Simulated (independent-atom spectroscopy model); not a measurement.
## X-ray reflectivity of CoSi₂ / Si

Calculated: specular X-ray reflectivity by Parratt recursion with Névot-Croce roughness and Henke factors; no beam divergence or background; θ is the grazing angle of incidence, not 2θ. Photon energy 8047.8 eV; layers from the top.

| layer | density (g/cm³) | thickness (nm) | roughness of its top (nm) |
| --- | --- | --- | --- |
| CoSi₂ | 4.84 | 2.57 | 0.12 |
| Si | 2.33 | substrate | 0.64 |

(θ (°), log₁₀ R): (0.100, -0.02), (0.150, -0.04), (0.200, -0.07), (0.250, -0.70), (0.300, -1.09), (0.350, -1.34), (0.400, -1.53), (0.450, -1.70), (0.500, -1.84), (0.550, -1.97), (0.600, -2.09), (0.650, -2.21), (0.700, -2.32), (0.750, -2.44), (0.800, -2.55), (0.850, -2.65), (0.900, -2.76), (0.950, -2.87), (1.000, -2.98), (1.050, -3.09), (1.100, -3.20), (1.150, -3.32), (1.200, -3.43), (1.250, -3.54), (1.300, -3.65), (1.350, -3.76), (1.400, -3.86), (1.450, -3.96), (1.500, -4.06), (1.550, -4.14), (1.600, -4.22), (1.650, -4.28), (1.700, -4.34), (1.750, -4.39), (1.800, -4.43), (1.850, -4.46), (1.900, -4.49), (1.950, -4.52), (2.000, -4.55), (2.050, -4.58), (2.100, -4.61), (2.150, -4.64), (2.200, -4.67), (2.250, -4.70), (2.300, -4.74), (2.350, -4.77), (2.400, -4.81), (2.450, -4.85), (2.500, -4.89), (2.550, -4.93), (2.600, -4.97), (2.650, -5.00), (2.700, -5.04), (2.750, -5.08), (2.800, -5.12), (2.850, -5.16), (2.900, -5.20), (2.950, -5.23), (3.000, -5.27), (3.050, -5.30)

The reflectivity stays below one half from 0.25° on. Away from its ends the grid shows no minima deeper than 0.02 in log₁₀ R, and log₁₀ R is -5.3 at 3.05°.
